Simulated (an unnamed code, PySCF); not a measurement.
**Question.** Find candidates with dipole moment 1 to 1.5 D (PBE/def2-TZVPD, PySCF); atomisation energy De 220 to 300 kJ/mol (CCSD(T)/CBS(def2-TZVPPD,def2-QZVPPD), the unnamed code); mean static polarisability 48 to 67 bohr³ (PBE/def2-TZVPD, PySCF).

**Answer.** This is not unique; one that fits is 

```csv
substance,dipole moment,atomisation energy De,mean static polarisability,conditions
"ClTe (SMILES Cl[Te], multiplicity 2)",1.30 D,265.4 kJ/mol,57.1 bohr³,"gas phase, geometry B3LYP-D3(BJ)/def2-TZVP; geometry B3LYP-D3(BJ)/def2-TZVP (unnamed code). Frozen core, no spin-orbit coupling"
ClI (SMILES ClI),1.12 D,232.9 kJ/mol,51.1 bohr³,"gas phase, geometry B3LYP-D3(BJ)/def2-TZVP; geometry B3LYP-D3(BJ)/def2-TZVP (unnamed code). Frozen core, no spin-orbit coupling"
```

Stability and synthesis are not judged here.
